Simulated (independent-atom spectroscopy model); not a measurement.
## X-ray reflectivity of LiF / C / BN / TiN / MgO

Simulated: specular X-ray reflectivity by Parratt recursion with Névot-Croce roughness and Henke factors; no beam divergence or background; θ is the grazing angle of incidence, not 2θ. Photon energy 10000 eV; layers from the top.

| layer | density (g/cm³) | thickness (nm) | roughness of its top (nm) |
| --- | --- | --- | --- |
| LiF | 2.28 | 37.5 | 0.68 |
| C | 2.08 | 4.32 | 0.44 |
| BN | 2.06 | 3.26 | 1 |
| TiN | 4.81 | 10.6 | 0.17 |
| MgO | 3.58 | substrate | 0.93 |

(θ (°), log₁₀ R): (0.060, 0.00), (0.070, 0.00), (0.080, 0.00), (0.090, 0.00), (0.100, 0.00), (0.110, 0.00), (0.120, 0.00), (0.130, 0.00), (0.140, 0.00), (0.150, 0.00), (0.160, -0.01), (0.170, -0.01), (0.180, -0.11), (0.190, -0.05), (0.200, -0.04), (0.210, -0.11), (0.220, -0.20), (0.230, -0.27), (0.240, -0.32), (0.250, -0.50), (0.260, -0.85), (0.270, -0.97), (0.280, -0.82), (0.290, -0.80), (0.300, -0.93), (0.310, -1.26), (0.320, -1.72), (0.330, -1.74), (0.340, -1.52), (0.350, -1.46), (0.360, -1.58), (0.370, -1.88), (0.380, -2.45), (0.390, -3.51), (0.400, -2.80), (0.410, -2.38), (0.420, -2.22), (0.430, -2.19), (0.440, -2.28), (0.450, -2.51), (0.460, -3.00), (0.470, -3.69), (0.480, -2.92), (0.490, -2.49), (0.500, -2.31), (0.510, -2.31), (0.520, -2.47), (0.530, -2.83), (0.540, -3.27), (0.550, -3.01)

The reflectivity stays below one half from 0.24° on. Away from its ends the grid shows 6 minima deeper than 0.02 in log₁₀ R, and log₁₀ R is -3.0 at 0.55°.
